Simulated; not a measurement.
AlB2 in space group P6/mmm (No. 191; Al on 1a, B on 2d), a = 3.0092 Å, b = 3.0092 Å, c = 3.2802 Å, α = 90.00°, β = 90.00°, γ = 120.00°.

Relaxed with PBE.

Q: Which orbitals make up the states near the Fermi level at the PBE level (PAW)?

A: Within 0.5 eV of the Fermi level: B 2p 44 %, Al 3s 26 %, Al 3p 19 %, B 2s 5 %, outside the projected shells 6 %. Projections are on Löwdin-orthogonalised atomic valence shells; empty p or d shells of many metals are not among them.

Q: Tabulate the density of states.

A: States/eV per cell of 3 atoms, in 0.25 eV bins, energy from the Fermi level.

| E (eV) | total | B 2p | Al 3p | Al 3s |
|---|---|---|---|---|
| -7.85 | 0.67 | 0.43 | 0.10 | 0.03 |
| -7.60 | 0.66 | 0.42 | 0.10 | 0.03 |
| -7.35 | 0.68 | 0.44 | 0.10 | 0.03 |
| -7.10 | 0.71 | 0.46 | 0.11 | 0.03 |
| -6.85 | 0.79 | 0.52 | 0.12 | 0.03 |
| -6.60 | 0.78 | 0.52 | 0.12 | 0.03 |
| -6.35 | 0.77 | 0.52 | 0.11 | 0.03 |
| -6.10 | 0.78 | 0.54 | 0.11 | 0.03 |
| -5.85 | 0.79 | 0.56 | 0.11 | 0.03 |
| -5.60 | 0.81 | 0.58 | 0.10 | 0.02 |
| -5.35 | 0.83 | 0.61 | 0.10 | 0.02 |
| -5.10 | 0.87 | 0.65 | 0.10 | 0.02 |
| -4.85 | 0.96 | 0.73 | 0.10 | 0.04 |
| -4.60 | 1.10 | 0.85 | 0.12 | 0.05 |
| -4.35 | 1.11 | 0.87 | 0.11 | 0.05 |
| -4.10 | 1.12 | 0.90 | 0.11 | 0.05 |
| -3.85 | 1.02 | 0.82 | 0.10 | 0.04 |
| -3.60 | 0.90 | 0.72 | 0.10 | 0.04 |
| -3.35 | 0.81 | 0.64 | 0.09 | 0.04 |
| -3.10 | 0.76 | 0.60 | 0.08 | 0.04 |
| -2.85 | 0.71 | 0.56 | 0.08 | 0.04 |
| -2.60 | 0.67 | 0.53 | 0.07 | 0.04 |
| -2.35 | 0.63 | 0.50 | 0.07 | 0.04 |
| -2.10 | 0.60 | 0.48 | 0.06 | 0.03 |
| -1.85 | 0.57 | 0.46 | 0.06 | 0.03 |
| -1.60 | 0.53 | 0.42 | 0.05 | 0.03 |
| -1.35 | 0.43 | 0.32 | 0.05 | 0.05 |
| -1.10 | 0.36 | 0.24 | 0.05 | 0.06 |
| -0.85 | 0.30 | 0.17 | 0.05 | 0.07 |
| -0.60 | 0.30 | 0.16 | 0.05 | 0.07 |
| -0.35 | 0.34 | 0.16 | 0.06 | 0.09 |
| -0.10 | 0.36 | 0.16 | 0.07 | 0.10 |
| 0.15 | 0.39 | 0.16 | 0.08 | 0.10 |
| 0.40 | 0.42 | 0.18 | 0.08 | 0.11 |
| 0.65 | 0.46 | 0.19 | 0.09 | 0.11 |
| 0.90 | 0.51 | 0.22 | 0.11 | 0.12 |
| 1.15 | 0.53 | 0.22 | 0.12 | 0.12 |
| 1.40 | 0.57 | 0.22 | 0.12 | 0.12 |
| 1.65 | 0.59 | 0.21 | 0.12 | 0.13 |
| 1.90 | 0.64 | 0.21 | 0.12 | 0.14 |
| 2.15 | 0.67 | 0.20 | 0.12 | 0.16 |
| 2.40 | 0.75 | 0.19 | 0.12 | 0.19 |
| 2.65 | 0.96 | 0.24 | 0.16 | 0.24 |
| 2.90 | 1.12 | 0.30 | 0.20 | 0.27 |
| 3.15 | 1.18 | 0.34 | 0.22 | 0.27 |
| 3.40 | 1.33 | 0.43 | 0.27 | 0.28 |
| 3.65 | 1.18 | 0.40 | 0.25 | 0.24 |
| 3.90 | 0.92 | 0.35 | 0.19 | 0.15 |
| 4.15 | 0.91 | 0.35 | 0.19 | 0.15 |
| 4.40 | 1.09 | 0.41 | 0.25 | 0.16 |
| 4.65 | 1.02 | 0.35 | 0.26 | 0.14 |
| 4.90 | 1.13 | 0.36 | 0.30 | 0.14 |

The cell was relaxed with PBE under the symmetry of its start.

Potentials: the later of the program's two PAW sets.
